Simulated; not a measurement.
## LiGeH3: balancing the decomposition

All numbers below come from DFT PBE, scalar-relativistic, plane waves, PAW. All cells share a 420 eV cutoff and Γ-centred k meshes spaced at most about 0.3 Å⁻¹ (about 0.25 or finer for metals, 2π included). No spin polarisation.

The zero of energy is the elements' standard structures at the same level (H₂ as a molecule); no fitted shifts are applied.

Temperature and zero-point effects are left out. With hydrogen, zero-point motion can shift formation energies by some tens of meV/atom.

A trial structure of LiGeH3 (reached from: Fe3RhN type (Pm-3m); relaxed: space group Pm-3m (No. 221), a = 3.494 Å) has a formation energy of 0.401 eV/atom. At its composition the lowest mixture among the elements and 6 reference phases computed alike (others may be missing) consists of these:

```json
{"phase": "Ge (solid)", "source": "element", "ΔE_f (eV/atom)": "-0.003"}
{"phase": "H2 (gas)", "source": "element", "ΔE_f (eV/atom)": "0.000"}
{"phase": "LiH (Fm-3m)", "source": "textbook type", "ΔE_f (eV/atom)": "-0.417"}
```

The lowest database cell of Ge (-0.003) lies slightly below the reference, hence the non-zero entry.

Question: Write the balanced decomposition and find its energy per atom, per formula unit and per mole of formula units.

Answer: Balancing Li, Ge and H gives LiGeH3 → Ge + H2 + LiH. The left side holds 5 atoms, and the products take 1/5 (Ge), 2/5 (H2) and 2/5 (LiH) of them. The mixture therefore lies at 1/5 × (-0.003) + 2/5 × (0.000) + 2/5 × (-0.417) = -0.167 eV/atom. The reaction energy is -0.167 − (0.401) = -0.568 eV/atom. Times 5 atoms that is -2.840 eV per LiGeH3, and times 96.485 it is -274 kJ per mole of LiGeH3. Decomposition is downhill, so the trial structure is unstable against this mixture. Entropy of the gas would favour the products further at finite temperature.
